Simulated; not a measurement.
What DFT gives for Cs$_{2}$NaAlF$_{6}$

```yaml
crystal:
  lattice:
    - [0.00000, 4.10868, 4.10868]
    - [4.10868, 0.00000, 4.10868]
    - [4.10868, 4.10868, 0.00000]
  atoms:
    - { symbol: Cs, position: [0.25000, 0.25000, 0.25000] }
    - { symbol: Cs, position: [0.75000, 0.75000, 0.75000] }
    - { symbol: Na, position: [0.50000, 0.50000, 0.50000] }
    - { symbol: Al, position: [0.00000, 0.00000, 0.00000] }
    - { symbol: F, position: [0.77750, 0.22250, 0.22250] }
    - { symbol: F, position: [0.22250, 0.77750, 0.22250] }
    - { symbol: F, position: [0.22250, 0.77750, 0.77750] }
    - { symbol: F, position: [0.77750, 0.22250, 0.77750] }
    - { symbol: F, position: [0.22250, 0.22250, 0.77750] }
    - { symbol: F, position: [0.77750, 0.77750, 0.22250] }
```

Single point with PBEsol, no spin polarisation. Cutoff 420 eV, PAW datasets, 6×6×6 Γ-centred k mesh, fermi-dirac filling (width 0.0984 eV).

Electronic structure: The gap is 7.82 eV, indirect (the least direct gap found is 7.89 eV).
Charges: Bader charges in e: Cs +0.89, Na +0.90, Al +2.59, F -0.88. In the mean Al gives up most and F takes most.
Formation energy: -3.13 eV an atom against the elements' usual phases (free molecules for gases, crystals otherwise, with no correction for O₂ or N₂), so it is bound against them; other compounds may still compete. Relaxing would lower it.
Stress: The pressure is 7.0 GPa (compression positive), so with the atoms held at these fractions the cell would first expand.

Origin: a known structure type with other elements, at an estimated volume, so it need not be a known compound.

The run behind this (10 atoms in its input) took 47 s on one thread (processor not recorded). The program was a development build.
